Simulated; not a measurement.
**ZnCo₂O₄ single point**

input.yaml

```yaml
crystal:
  lattice:
    - [0.0, 4.08439356, 4.08439356]
    - [4.08439356, 0.0, 4.08439356]
    - [4.08439356, 4.08439356, 0.0]
  atoms:
    - { symbol: Zn, position: [0.125, 0.125, 0.125] }
    - { symbol: Zn, position: [0.875, 0.875, 0.875] }
    - { symbol: Co, position: [0.5, 0.5, 0.5] }
    - { symbol: Co, position: [0.0, 0.5, 0.5] }
    - { symbol: Co, position: [0.5, 0.5, 0.0] }
    - { symbol: Co, position: [0.5, 0.0, 0.5] }
    - { symbol: O, position: [0.265, 0.265, 0.265] }
    - { symbol: O, position: [0.295, 0.735, 0.735] }
    - { symbol: O, position: [0.265, 0.265, 0.705] }
    - { symbol: O, position: [0.735, 0.295, 0.735] }
    - { symbol: O, position: [0.705, 0.265, 0.265] }
    - { symbol: O, position: [0.735, 0.735, 0.735] }
    - { symbol: O, position: [0.265, 0.705, 0.265] }
    - { symbol: O, position: [0.735, 0.735, 0.295] }
  symmetry: { tolerance: 0.0003 }
kpoints:
  mp_grid: { grid: [6, 6, 6], shift: [0, 0, 0] }
  band_path:
    path:
      - [0.0, 0.0, 0.0]
      - [0.5, 0.0, 0.5]
      - [0.625, 0.25, 0.625]
      - [0.375, 0.375, 0.75]
      - [0.0, 0.0, 0.0]
      - [0.5, 0.5, 0.5]
      - [0.5, 0.25, 0.75]
      - [0.5, 0.0, 0.5]
    npoints: 8
magnetization:
  spin_polarized: false
scf:
  occupations: { method: fermi_dirac }
  lower_state_search: "off"
  max_iter: 200
hamiltonian:
  pseudopotentials: { kind: paw }
  xc: r2scan
basis:
  ecutwfc: 500
  fft_grid_basis: typed
output:
  forces: true
  stress: true
  eigenvalues: true
  bader: true
  populations: true
  elf: true
  write_potential: true
  volumetric_format: npy
  dos:
    e_range: [-12, 8]
    de: 0.05
    projected: { site_lists: { Co: [Co], O: [O], Zn: [Zn] } }
checkpoint:
  read: saved_state
```

The run starts from an earlier solution of this cell. 

Parts of the output:

```
SCF iter   1: F=-31726.2749 eV  Δρ=4.26e-3  dr2=2.16e-3  dr2_τ=3.35e-3
SCF iter   2: F=-31726.2757 eV  Δρ=2.24e-3  dr2=6.66e-4  dr2_τ=1.89e-3
SCF iter   3: F=-31726.2757 eV  Δρ=1.18e-3  dr2=4.47e-4  dr2_τ=3.84e-4
SCF iter   4: F=-31726.2760 eV  Δρ=2.10e-4  dr2=3.93e-5  dr2_τ=4.50e-6
SCF iter   5: F=-31726.2762 eV  Δρ=9.84e-5  dr2=6.69e-6  dr2_τ=2.12e-6
SCF iter   6: F=-31726.2762 eV  Δρ=5.23e-5  dr2=2.83e-6  dr2_τ=7.02e-8
SCF iter   7: F=-31726.2762 eV  Δρ=1.04e-5  dr2=1.23e-7  dr2_τ=1.28e-8
SCF iter   8: F=-31726.2762 eV  Δρ=7.51e-6  dr2=4.67e-8  dr2_τ=1.95e-9
Free energy (F): -31726.2762 eV
Harris-Foulkes:  -31726.2762 eV  (|F-HF|=2.44e-8)
Internal energy: -31726.2758 eV  (E = F + TS)
E sigma→0 (E₀):  -31726.2760 eV
Entropy (-TS):   -0.0004 eV (-0.027 meV/atom)
Fermi energy:    11.2814 eV
--- Forces (eV/Å), atoms counted from 1 ---
  atom   1  Zn     0.0000     0.0000     0.0000
  atom   2  Zn     0.0000     0.0000     0.0000
  atom   3  Co     0.0000     0.0000     0.0000
  atom   4  Co     0.0000     0.0000     0.0000
  atom   5  Co     0.0000     0.0000     0.0000
  atom   6  Co     0.0000     0.0000     0.0000
  atom   7  O     -0.0717    -0.0717    -0.0717
  atom   8  O      0.0717    -0.0717    -0.0717
  atom   9  O      0.0717     0.0717    -0.0717
  atom  10  O     -0.0717     0.0717    -0.0717
  atom  11  O     -0.0717     0.0717     0.0717
  atom  12  O      0.0717     0.0717     0.0717
  atom  13  O      0.0717    -0.0717     0.0717
  atom  14  O     -0.0717    -0.0717     0.0717
--- Stress (GPa, compression-positive) ---
       -8.1911       0.0000       0.0000
        0.0000      -8.1911       0.0000
        0.0000       0.0000      -8.1911
  P = ⅓ Tr σ = -8.1911 GPa (-81.911 kbar)
--- Löwdin populations: 14 sites ---
  site symbol       q [e]
     0     Zn     10.5112
     1     Zn     10.5112
     2     Co     15.8331
     3     Co     15.8331
     4     Co     15.8331
     5     Co     15.8331
     6      O      6.8748
     7      O      6.8748
     8      O      6.8748
     9      O      6.8748
    10      O      6.8748
    11      O      6.8748
    12      O      6.8748
    13      O      6.8748
  spilling = 0.0046 (of n_electrons = 140.0000)
--- Bader charges: 14 sites ---
  site symbol  charge [e]  shift [e]
     0     Zn      1.3329     0.0123
     1     Zn      1.3329     0.0123
     2     Co      1.4782     0.0061
     3     Co      1.4782     0.0061
     4     Co      1.4782     0.0061
     5     Co      1.4782     0.0061
     6      O     -1.0723     0.0061
     7      O     -1.0723     0.0061
     8      O     -1.0723     0.0061
     9      O     -1.0723     0.0061
    10      O     -1.0723     0.0061
    11      O     -1.0723     0.0061
    12      O     -1.0723     0.0061
    13      O     -1.0723     0.0061
```

Total energies depend on the potentials used, so only differences within one code and one set of settings carry meaning.

Origin: a known structure type with other elements, at an estimated volume, so it need not be a known compound. Caveats: no spin polarisation, so a magnetic state may lie lower.

Cost: the run behind this (14 atoms in its input) took 2.7 min of wall time on one thread (processor not recorded). The program was a development build.
